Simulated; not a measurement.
CoO (nearly rock salt, space group No. 166), DFT-r²SCAN with PAW potentials, all energies at zero smearing, with the estimated change up to a 700 eV cutoff added, with one set of potentials and settings (totals compare only within such a set). Cell of 4 atoms (2 Co, 2 O): -11399.388 eV.

```json
[
 {"element": "Co", "reference phase": "Fm-3m, 1 atoms in the cell, spin-polarised", "E (eV/atom)": "-5131.5563"},
 {"element": "O", "reference phase": "C2/m, 4 atoms in the cell, spin-polarised", "E (eV/atom)": "-566.0346"}
]
```

Formation energy per atom, worked out: (-11399.388 − 2×(-5131.5563) − 2×(-566.0346))/4 = -1.051 eV/atom (-101 kJ per mol of atoms), at 0 K, without zero-point energy or fitted corrections.

Space group R-3m (nearly rock salt). The cell lies within 0.08 Å of space group Fm-3m (rock salt), so the lower symmetry may be a remainder of the relaxation or due to the spin order. The cell was relaxed with r²SCAN under the symmetry of its start, as lowered by the spin order. Spin order of the final state: antiferromagnetic, chosen from 4 collinear starts compared on coarse meshes (ties went to the first, and starts can fall back to one state), not a proven ground state. Textbook magnetic order: antiferromagnetic. Other orbital occupations within this spin state were not tried. No Hubbard U is applied. The references are the lowest solids computed at this level, not always the standard phases (solids in place of the gases).

Potentials: the earlier of the program's two PAW sets. The files were generated under PBE; for other functionals the program regenerates the frozen cores, and for LDA and PBEsol the local potential too.
